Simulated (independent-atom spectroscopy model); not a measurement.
**Photoelectron survey of YGe₂Ru₂**

Material: YGe₂Ru₂, density 8.25 g/cm³ (from a cell in the Crystallography Open Database). Peak areas are calculated for a homogeneous solid (computed cross sections, dipole angular factors, TPP-2M paths, tabulated binding energies of the elements, no chemical shifts). The TPP-2M gap parameter is set to 0, which shortens the paths if the solid is an insulator. Listed are full shells bound by more than 14 eV, with kinetic energy above 150 eV and area above 1 % of the strongest (a doublet is listed only if both partners pass the cuts on binding and kinetic energy, and then whole if its stronger partner passes 1 %); Auger lines and the 2s levels of N, O and F are left out, and shallow levels are bands in real solids.

Conditions: photon energy 1486.7 eV, 60° between source and analyser.

```
binding energy (eV)  assignment  relative intensity
               23.1     Y 4p3/2                 4.1
               24.4     Y 4p1/2                 2.1
               29.2    Ge 3d5/2                11.1
               29.8    Ge 3d3/2                 7.6
               43.2    Ru 4p3/2                14.5
               43.8        Y 4s                 2.3
               46.3    Ru 4p1/2                 7.5
               75.0       Ru 4s                 7.2
              120.8    Ge 3p3/2                31.3
              124.9    Ge 3p1/2                16.2
              155.8     Y 3d5/2                22.0
              157.7     Y 3d3/2                15.1
              180.1       Ge 3s                16.0
              280.0    Ru 3d5/2                84.6
              284.2    Ru 3d3/2                58.3
              298.8     Y 3p3/2                28.1
              310.6     Y 3p1/2                14.3
              392.0        Y 3s                11.4
              461.5    Ru 3p3/2                72.3
              483.3    Ru 3p1/2                36.0
              586.1       Ru 3s                25.9
             1217.0    Ge 2p3/2               100.0
             1248.1    Ge 2p1/2                48.0
```
